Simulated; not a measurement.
ZrSiO$_{4}$ (zircon type, space group I4_1/amd)

```yaml
crystal:
  lattice:
    - [-3.33873, 3.33873, 3.01174]
    - [3.33873, -3.33873, 3.01174]
    - [3.33873, 3.33873, -3.01174]
  atoms:
    - { symbol: O, position: [0.13590, 0.31966, 0.81624] }
    - { symbol: O, position: [0.61410, 0.93034, 0.68376] }
    - { symbol: O, position: [0.24658, 0.93034, 0.31624] }
    - { symbol: O, position: [0.50342, 0.31966, 0.18376] }
    - { symbol: O, position: [0.68034, 0.86410, 0.18376] }
    - { symbol: O, position: [0.06966, 0.75342, 0.68376] }
    - { symbol: O, position: [0.06966, 0.38590, 0.31624] }
    - { symbol: O, position: [0.68034, 0.49658, 0.81624] }
    - { symbol: Si, position: [0.50000, 0.50000, 0.00000] }
    - { symbol: Si, position: [0.25000, 0.75000, 0.50000] }
    - { symbol: Zr, position: [0.75000, 0.25000, 0.50000] }
    - { symbol: Zr, position: [0.00000, 0.00000, 0.00000] }
```

The volume is varied about the relaxed value V₀ at fixed cell shape. The atoms relax within the cell's symmetry.

Method: PBE (plane waves to 420 eV, PAW, scalar-relativistic). k mesh 6×6×6 (Γ-centred), Fermi-Dirac smearing 0.05 eV. E stands for the smeared free energy. With the shape held, the modulus is that of even scaling; a crystal free to change shape is softer. ZrSiO4 is run without spin polarisation. ZrSiO4 was relaxed with its symmetry unable to fall. ΔE is measured from the relaxed starting cell.

```csv
V (Å³/atom),ΔE (meV/atom)
10.519,29.3
10.654,18.3
10.788,10.1
10.922,4.4
11.056,1.1
11.191,0.0
11.325,1.0
11.459,4.0
11.594,8.8
11.728,15.3
11.862,23.4
```

**Question.** What is the fitted pressure derivative B₀′?

**Answer.** 4.6.

**Question.** What bulk modulus at fixed cell shape B₀ follows from a third-order Birch-Murnaghan fit?

**Answer.** 207 GPa. Check by three points about V = 11.191 Å³/atom, step 0.134: d²E/dV² ≈ (1.1 − 2·0.0 + 1.0) meV / 0.134² = 0.116 eV/Å⁶, and V·d²E/dV² × 160.2 = 209 GPa.

(A scan under strain: stresses follow from slopes of the energy per volume, elastic moduli from its curvatures.)
